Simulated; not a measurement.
A scan (energy against volume; even scaling of the relaxed cell, symmetry kept) gave these values. These are PBEsol (plane waves to 420 eV, PAW, scalar-relativistic) values and carry that method's errors.

* **Bulk modulus at fixed cell shape B₀ (third-order Birch-Murnaghan fit)**: 283 GPa
* **Pressure derivative B₀′ (fit)**: 4.6
* **Equilibrium volume of the fit**: 8.81 Å³/atom

Problem. Of these crystals, all scanned alike, which one is it?
A) MgO (space group P3m1)
B) Zn₂SnO₄ (space group Imma)
C) Co₂N (space group Pnnm)
D) CuI (wurtzite)

Solution. C, Co₂N (space group Pnnm). The others have, for the bulk modulus at fixed cell shape: MgO 120 GPa, Zn2SnO4 157 GPa, CuI 49.1 GPa

All were relaxed with their symmetry unable to fall. Co2N is run without spin polarisation. CuI is run without spin polarisation. Spin-orbit coupling is left out. The relaxation of MgO began in Cm and ended in this group. This is one of several known forms of CuI; the measured ambient cells at hand have space group No. 156 or 216. This structure of MgO comes from the Materials Project and wasn't matched to a measured cell, so whether it has been observed is unchecked; the measured ambient cells at hand have space group No. 225. This structure of Zn2SnO4 comes from the Materials Project and wasn't matched to a measured cell, so whether it has been observed is unchecked. With the shape held, the modulus is that of even scaling; a crystal free to change shape is softer.

(A scan under strain: stresses follow from slopes of the energy per volume, elastic moduli from its curvatures.)
